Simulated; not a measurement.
Wires are cut from relaxed bulk SiGe (P6_3mc, 21.22 Å³/atom, gap on the mesh 0.35 eV); atoms and period are relaxed, and energies count from that bulk. Caps count from half an H2 molecule.

Theory: DFT PBEsol, scalar-relativistic, plane waves, PAW.

Cutoff 420 eV, Gaussian smearing of 0.05 eV, energies at zero smearing, symmetry of each start kept, no spin polarisation.

| start | atoms | k mesh | excess energy (eV per host atom) | line energy (eV/Å) | period (Å) | gap on the mesh (eV) | highest filled level or Fermi level under vacuum (eV) |
| --- | --- | --- | --- | --- | --- | --- | --- |
| [001] wire, 6 host atoms a period with H caps | 16 | 1×1×5 | 0.234 | 0.215 | 6.515 | 4.08 | 6.18 |
| [001] wire, 8 host atoms a period with H caps | 20 | 1×1×5 | 0.209 | 0.257 | 6.479 | 3.65 | 5.95 |
| [001] wire, 12 host atoms a period with H caps | 28 | 1×1×5 | 0.185 | 0.344 | 6.469 | 3.23 | 5.68 |

An odd mesh misses points on the zone edge, so a gap read on it can be too wide.

Each run keeps its start's symmetry and one magnetic start, so lower states can exist.

Cost: 3 runs of about 10 core-minutes in all, on Intel Xeon Platinum 8259CL (Skylake/Cascade Lake) (shared hosts).